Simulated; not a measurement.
A run. Input:

Input:
```yaml
crystal:
  lattice:
    - [2.7950379245, 0.0, 0.0]
    - [-1.3975189623, 2.4205738472, 0.0]
    - [0.0, 0.0, 38.0]
  periodic: [true, true, false]
  atoms:
    - { symbol: F, position: [0.3333333333, 0.6666666667, 0.4219871733] }
    - { symbol: W, position: [0.6666666667, 0.3333333333, 0.4635586118] }
    - { symbol: C, position: [0.0, 0.0, 0.5] }
    - { symbol: W, position: [0.3333333333, 0.6666666667, 0.5364413882] }
    - { symbol: F, position: [0.6666666667, 0.3333333333, 0.5780128267] }
kpoints:
  mp_grid: { grid: [24, 24, 1] }
basis: { xc_grid: 2 }
hamiltonian:
  xc: pbe
  pseudopotentials: { kind: paw }
scf:
  occupations: { method: gaussian, width: 0.05 }
relax:
  f_tol: 0.005
  max_steps: 150
output:
  eigenvalues: true
  stress: true
  write_potential: true
  volumetric_format: []
```

Output (shortened):

```
WARN output.stress: scf.convergence.dr2_threshold = 2.5e-8 eV (the default of a walk held to its f_tol) is looser than the 5e-10 eV advised for a printed …
Pseudopotential: F, paw, valence charge 7
Pseudopotential: W, paw, valence charge 14
Pseudopotential: C, paw, valence charge 4
Functional definition: PBE
Crystal: 5 atoms, lattice volume = 257.093 Å³
Basis set: ecut = 420 eV, 5083 PW (Γ), exchange–correlation on 40×40×512 points (8 copies of the dense FFT grid, shifted against one another)
Bands: 28, of which v1, the nominal top of the filled ones, is band 23 counted from 1 (22 counted from 0)
Symmetry: 12 space group operations
Space group: P-3m1 (ITA 164), of the structure as read, at distance tolerance 6.4e-5 Å
k-points: 61 of 576
SCF iter   1: F=—  HF=-22635.039105 eV  |F-HF|=—  |Δ(HF+E_count)|=         —  Δρ=5.62e-3  dr2=9.97e-2  ethr=1.77e-3  ⟨swp⟩=15.3  Hψ=14114  notcnv=0
preconditioner: auto → LDOS
SCF iter   2: F=—  HF=-22635.018575 eV  |F-HF|=—  |Δ(HF+E_count)|=   2.05e-2  Δρ=3.10e-3  dr2=1.78e-2  ethr=2.17e-4  ⟨swp⟩=3.7  Hψ=4507  notcnv=0  defer=43
SCF iter   3: F=—  HF=-22635.016857 eV  |F-HF|=—  |Δ(HF+E_count)|=   1.72e-3  Δρ=7.76e-4  dr2=4.93e-3  ethr=3.87e-5  ⟨swp⟩=3.1  Hψ=3926  notcnv=0  defer=43
SCF iter   4: F=—  HF=-22635.016938 eV  |F-HF|=—  |Δ(HF+E_count)|=   8.16e-5  Δρ=7.30e-4  dr2=1.45e-3  ethr=1.07e-5  ⟨swp⟩=3.4  Hψ=3763  notcnv=0  defer=43
SCF iter   5: F=—  HF=-22635.016719 eV  |F-HF|=—  |Δ(HF+E_count)|=   2.19e-4  Δρ=1.10e-4  dr2=8.72e-5  ethr=3.15e-6  ⟨swp⟩=3.4  Hψ=3484  notcnv=0  defer=43
SCF iter   6: F=—  HF=-22635.017110 eV  |F-HF|=—  |Δ(HF+E_count)|=   3.91e-4  Δρ=3.54e-5  dr2=4.03e-6  ethr=1.90e-7  ⟨swp⟩=3.5  Hψ=3720  notcnv=0  defer=43
iter 7 did not close the SCF: its close was put off until two iterations running show no level that it waits for move by more than its bar …
SCF iter   7: F=-22635.017119 eV  HF=-22635.017118 eV  |F-HF|=6.37e-7  |Δ(HF+E_count)|=   7.70e-6  Δρ=1.02e-5  dr2=2.05e-7  ethr=1.36e-9  ⟨swp⟩=30.0  Hψ=26911  notcnv=0
iter 8 did not close the SCF: its close was put off until two iterations running show no level that it waits for move by more than its bar …
SCF iter   8: F=-22635.017119 eV  HF=-22635.017118 eV  |F-HF|=1.62e-7  |Δ(HF+E_count)|=   5.36e-7  Δρ=2.89e-6  dr2=3.95e-8  ethr=4.45e-10  ⟨swp⟩=15.7  Hψ=20489  notcnv=0
SCF iter   9: F=-22635.017119 eV  HF=-22635.017119 eV  |F-HF|=3.84e-8  |Δ(HF+E_count)|=   1.53e-7  Δρ=7.30e-7  dr2=7.77e-10  ethr=8.58e-11  ⟨swp⟩=15.1  Hψ=19021  notcnv=0
SCF 1 converged in 9 iterations: F = -22635.017119 eV  dr2 = 7.77e-10
relax step   1: F+E_penalty+E_count = -22635.01711868 eV  Δ(F+E_penalty+E_count) = +0.000e0 eV  max|allowed force component| = 4.549e-1 eV/Å  Δτ_max = 0.0000 Å  (9 SCF iters, dr2 threshold 6.25e-7 eV, accepted)
Crystal: 5 atoms, lattice volume = 257.093 Å³
iter 1 solved again at ethr=9.08e-5 eV; its pass at ethr=3.10e-3 eV (dr2=4.17e-2 eV) is discarded
SCF iter   1: F=—  HF=-22635.051432 eV  |F-HF|=—  |Δ(HF+E_count)|=         —  Δρ=4.58e-3  dr2=3.84e-2  ethr=9.08e-5  ⟨swp⟩=3.9  Hψ=8567  notcnv=0  defer=45
preconditioner: auto → LDOS
SCF iter   2: F=—  HF=-22635.045199 eV  |F-HF|=—  |Δ(HF+E_count)|=   6.23e-3  Δρ=1.82e-3  dr2=4.29e-3  ethr=8.36e-5  ⟨swp⟩=3.4  Hψ=3902  notcnv=0  defer=45
SCF iter   3: F=—  HF=-22635.044778 eV  |F-HF|=—  |Δ(HF+E_count)|=   4.21e-4  Δρ=4.46e-4  dr2=9.80e-4  ethr=9.32e-6  ⟨swp⟩=3.3  Hψ=4094  notcnv=0  defer=45
SCF iter   4: F=—  HF=-22635.044798 eV  |F-HF|=—  |Δ(HF+E_count)|=   2.03e-5  Δρ=1.98e-4  dr2=1.22e-4  ethr=2.13e-6  ⟨swp⟩=3.4  Hψ=3661  notcnv=0  defer=45
SCF iter   5: F=-22635.044813 eV  HF=-22635.044813 eV  |F-HF|=6.80e-7  |Δ(HF+E_count)|=   1.42e-5  Δρ=3.65e-5  dr2=9.95e-6  ethr=2.81e-8  ⟨swp⟩=29.4  Hψ=29457  notcnv=0
SCF 2 converged in 5 iterations: F = -22635.044813 eV  dr2 = 9.95e-6
  Residual-converged pass: ⟨swp⟩=1.1  Hψ=1957  notcnv=0  max |occ|·‖R‖ = 7.1e-9 eV (tolerance 1.0e-8 eV)  dr2=9.95e-6  dr2_onsite=7.51e-8  max |Δocc| = 3.9e-10
relax step   2: F+E_penalty+E_count = -22635.04481325 eV  Δ(F+E_penalty+E_count) = -2.769e-2 eV  max|allowed force component| = 1.303e-1 eV/Å  Δτ_max = 0.0560 Å  (5 SCF iters, dr2 threshold 1.29e-5 eV, accepted)
Crystal: 5 atoms, lattice volume = 257.093 Å³
SCF iter   1: F=—  HF=-22635.045734 eV  |F-HF|=—  |Δ(HF+E_count)|=         —  Δρ=3.23e-4  dr2=6.04e-4  ethr=4.55e-6  ⟨swp⟩=2.8  Hψ=4107  notcnv=0  defer=14
preconditioner: auto → LDOS
SCF iter   2: F=—  HF=-22635.045710 eV  |F-HF|=—  |Δ(HF+E_count)|=   2.43e-5  Δρ=2.42e-4  dr2=1.56e-4  ethr=1.31e-6  ⟨swp⟩=3.5  Hψ=3911  notcnv=0  defer=16
SCF iter   3: F=—  HF=-22635.045688 eV  |F-HF|=—  |Δ(HF+E_count)|=   2.21e-5  Δρ=5.70e-5  dr2=3.64e-5  ethr=3.40e-7  ⟨swp⟩=3.2  Hψ=3136  notcnv=0  defer=16
iter 4 did not close the SCF: its close was put off until two iterations running show no level that it waits for move by more than its bar …
SCF iter   4: F=-22635.045712 eV  HF=-22635.045711 eV  |F-HF|=1.31e-6  |Δ(HF+E_count)|=   2.31e-5  Δρ=2.40e-5  dr2=9.35e-7  ethr=2.31e-9  ⟨swp⟩=25.9  Hψ=28447  notcnv=0
SCF iter   5: F=-22635.045713 eV  HF=-22635.045712 eV  |F-HF|=7.22e-7  |Δ(HF+E_count)|=   1.04e-6  Δρ=6.71e-6  dr2=8.80e-8  ethr=2.03e-9  ⟨swp⟩=17.6  Hψ=22191  notcnv=0
SCF 3 converged in 5 iterations: F = -22635.045713 eV  dr2 = 8.80e-8
relax step   3: F+E_penalty+E_count = -22635.04571257 eV  Δ(F+E_penalty+E_count) = -8.993e-4 eV  max|allowed force component| = 3.553e-2 eV/Å  Δτ_max = 0.0045 Å  (5 SCF iters, dr2 threshold 1.06e-6 eV, accepted)
Crystal: 5 atoms, lattice volume = 257.093 Å³
SCF iter   1: F=—  HF=-22635.045654 eV  |F-HF|=—  |Δ(HF+E_count)|=         —  Δρ=1.23e-4  dr2=6.96e-5  ethr=1.05e-6  ⟨swp⟩=2.2  Hψ=3499  notcnv=0
preconditioner: auto → LDOS
SCF iter   2: F=—  HF=-22635.045761 eV  |F-HF|=—  |Δ(HF+E_count)|=   1.08e-4  Δρ=6.56e-5  dr2=1.76e-5  ethr=1.51e-7  ⟨swp⟩=3.6  Hψ=4075  notcnv=0
SCF iter   3: F=—  HF=-22635.045763 eV  |F-HF|=—  |Δ(HF+E_count)|=   2.11e-6  Δρ=2.30e-5  dr2=3.16e-6  ethr=3.82e-8  ⟨swp⟩=3.6  Hψ=3275  notcnv=0
SCF iter   4: F=—  HF=-22635.045769 eV  |F-HF|=—  |Δ(HF+E_count)|=   5.31e-6  Δρ=5.09e-6  dr2=1.75e-7  ethr=6.86e-9  ⟨swp⟩=3.4  Hψ=3803  notcnv=0
SCF iter   5: F=-22635.045769 eV  HF=-22635.045769 eV  |F-HF|=1.41e-7  |Δ(HF+E_count)|=   3.74e-7  Δρ=1.98e-6  dr2=6.79e-9  ethr=2.04e-10  ⟨swp⟩=23.9  Hψ=23366  notcnv=0
SCF 4 converged in 5 iterations: F = -22635.045769 eV  dr2 = 6.79e-9
relax step   4: F+E_penalty+E_count = -22635.04576923 eV  Δ(F+E_penalty+E_count) = -5.666e-5 eV  max|allowed force component| = 8.305e-4 eV/Å  Δτ_max = 0.0013 Å  (5 SCF iters, accepted)
WARN: The output density's exchange-correlation potential varies sharply where the density is thin …
the relaxation is at rest under the 12 symmetry operations that the run kept from its start: a minimum is not shown …
SCF converged after 5 iterations
Stability not checked: this state was not tested for a lower state beside it, because too few of the mixer's solves of this state at the end of the SCF gave a …
Free energy (F): -22635.045769 eV
Harris-Foulkes:  -22635.045769 eV  (|F-HF|=1.41e-7)
Internal energy: -22635.040644 eV  (E = F + TS)
E sigma→0 (E₀):  -22635.043207 eV
Entropy (-TS):   -0.005125 eV (-1.025 meV/atom)
Fermi energy:    -5.805315 eV
--- Per-component energies (eV) ---
  E_band       = -1286.864686
  E_kinetic    = 1408.364481
  E_local      = -204384.594850  (includes V_loc(G=0)·N_el)
  E_nonlocal   = 176.252248
  E_hartree    = 101322.118790
  E_xc         = -742.038918
  E_vxc        = -742.563191  (∫ρ·V_xc dr)
  E_paw        = -17625.021711  (= ΣΔE_a)
  E_vpaw       = -388.567284  (= ΣTr[D̂ρ^β])
  E_aug_tail   = 0.003904  (compensation charges beyond the density's cutoff)
  E_ewald      = 97209.875413
  E_smearing   = -0.005125  (= −TS)
  E_closure    = 0.000000  (closes the sum)
  Σ components = -22635.045769   (vs F -22635.045769, Δ=0.00e0)
  [band-id]    e_kinetic+e_local+e_nonlocal+2·e_hartree+e_vxc+e_vpaw+e_augmentation_tail = -1286.867112   (vs E_band -1286.864686, Δ=-2.43e-3)
--- Forces (eV/Å), atoms counted from 1 ---
  atom   1  F      0.00000000     0.00000000    -0.00078090
  atom   2  W      0.00000000     0.00000000    -0.00083047
  atom   3  C      0.00000000     0.00000000     0.00000000
  atom   4  W      0.00000000     0.00000000     0.00083047
  atom   5  F      0.00000000     0.00000000     0.00078090
  max |Σ_I F_I| component: 4.63e-17 eV/Å
--- 2D stress c σ (N/m, compression-positive) ---
        6.762115       0.000000       0.000000
        0.000000       6.762115       0.000000
        0.000000       0.000000       0.000000
  P = ½ c Tr σ = 6.7621 N/m
--- Band table (eV; the first three rows and the last of 61) ---
  k-point 0: bands = ["-80.7099", "-80.7009", "-45.3331", "-45.1161", "-44.4045", "-44.4045", "-44.3955", "-44.3955", "-30.9449", "-30.9283", "-19.9830", "-15.2963", "-13.2210", "-11.5173", "-11.5173", "-11.5119", "-11.3797", "-11.3797", "-9.8427", "-8.8623", …
  k-point 1: bands = ["-80.7083", "-80.6993", "-45.3288", "-45.1133", "-44.4253", "-44.4158", "-44.4095", "-44.3996", "-30.9374", "-30.9214", "-19.9496", "-15.2341", "-13.2193", "-11.6337", "-11.5464", "-11.5155", "-11.3838", "-11.3231", "-9.8334", "-8.9326", …
  k-point 2: bands = ["-80.7035", "-80.6947", "-45.3160", "-45.1054", "-44.4858", "-44.4753", "-44.4239", "-44.4118", "-30.9157", "-30.9015", "-19.8520", "-15.0535", "-13.2167", "-11.8574", "-11.6308", "-11.5127", "-11.3970", "-11.2882", "-9.8524", "-9.0841", …
  k-point 60: bands = ["-80.5982", "-80.5982", "-45.2188", "-45.1979", "-45.1979", "-45.1713", "-44.9726", "-44.9726", "-30.4886", "-30.4886", "-17.4593", "-13.3021", "-13.2746", "-13.2746", "-13.1137", "-12.7514", "-12.7514", "-11.9042", "-11.9042", …
--- Relaxed structure (4 steps of the walk, 4 accepted, 0 SCFs on fresh bases) ---
  F+E_penalty+E_count = -22635.04576923 eV   max|allowed force component| = 8.305e-4 eV/Å
  cell:  # Å, volume = 257.0926 Å³
    - [2.795037924524288, 2.8867486501069273e-11, 0.0]
    - [-1.397518962287144, 2.420573847164532, 0.0]
    - [0.0, 0.0, 38.0]
  atoms:
    - { symbol: F, position: [0.33333333333333337, 0.6666666666666669, 0.420644241442333] }
    - { symbol: W, position: [0.6666666666666667, 0.33333333333333337, 0.46250773635790815] }
    - { symbol: C, position: [0.0, 0.0, 0.5000000000000001] }
    - { symbol: W, position: [0.33333333333333337, 0.6666666666666669, 0.537492263642092] }
    - { symbol: F, position: [0.6666666666666667, 0.33333333333333337, 0.5793557585576672] }
```

Cost: roughly 2.7 core-minutes on shared cores.

This run is a variant of the relaxed cell: strain -2 % along x, -2 % along y, atoms relaxed.

The layer was typed in or built on a layer type; whether it exists free-standing was not checked. The strained cell keeps its size and symmetry. Before the strain, this symmetric structure is a saddle and not a minimum: its phonons at Γ include a doubly degenerate imaginary mode of about 88i cm⁻¹. The relaxation here, held to the same symmetry, doesn't test for such a distortion.

Potentials: the later of the program's two PAW sets.

The program is a plane-wave DFT code.
